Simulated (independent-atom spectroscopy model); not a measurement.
X-ray reflectivity of La / GaAs

Simulated: specular X-ray reflectivity by Parratt recursion with Névot-Croce roughness and Henke factors; no beam divergence or background; θ is the grazing angle of incidence, not 2θ. Photon energy 6930.3 eV; layers from the top.

```
layer  density (g/cm³)  thickness (nm)  roughness of its top (nm)
   La             5.64            2.68                        0.7
 GaAs             5.32       substrate                       0.83
```

| θ (°) | log₁₀ R |
| --- | --- |
| 0.1 | -0.04 |
| 0.15 | -0.07 |
| 0.2 | -0.09 |
| 0.25 | -0.12 |
| 0.3 | -0.17 |
| 0.35 | -0.30 |
| 0.4 | -1.05 |
| 0.45 | -1.48 |
| 0.5 | -1.80 |
| 0.55 | -2.05 |
| 0.6 | -2.25 |
| 0.65 | -2.43 |
| 0.7 | -2.58 |
| 0.75 | -2.72 |
| 0.8 | -2.84 |
| 0.85 | -2.95 |
| 0.9 | -3.06 |
| 0.95 | -3.16 |
| 1 | -3.26 |
| 1.05 | -3.35 |
| 1.1 | -3.45 |
| 1.15 | -3.55 |
| 1.2 | -3.64 |
| 1.25 | -3.74 |
| 1.3 | -3.84 |
| 1.35 | -3.95 |
| 1.4 | -4.05 |
| 1.45 | -4.16 |
| 1.5 | -4.26 |
| 1.55 | -4.38 |
| 1.6 | -4.49 |
| 1.65 | -4.60 |
| 1.7 | -4.72 |
| 1.75 | -4.84 |
| 1.8 | -4.96 |
| 1.85 | -5.08 |
| 1.9 | -5.21 |
| 1.95 | -5.33 |
| 2 | -5.46 |
| 2.05 | -5.58 |
| 2.1 | -5.70 |
| 2.15 | -5.83 |
| 2.2 | -5.95 |
| 2.25 | -6.07 |
| 2.3 | -6.18 |
| 2.35 | -6.30 |
| 2.4 | -6.41 |
| 2.45 | -6.52 |
| 2.5 | -6.63 |
| 2.55 | -6.74 |
| 2.6 | -6.85 |
| 2.65 | -6.96 |
| 2.7 | -7.07 |
| 2.75 | -7.18 |
| 2.8 | -7.29 |
| 2.85 | -7.40 |
| 2.9 | -7.51 |
| 2.95 | -7.63 |
| 3 | -7.75 |
| 3.05 | -7.87 |

The reflectivity stays below one half from 0.4° on. Away from its ends the grid shows no minima deeper than 0.02 in log₁₀ R, and log₁₀ R is -7.9 at 3.05°.
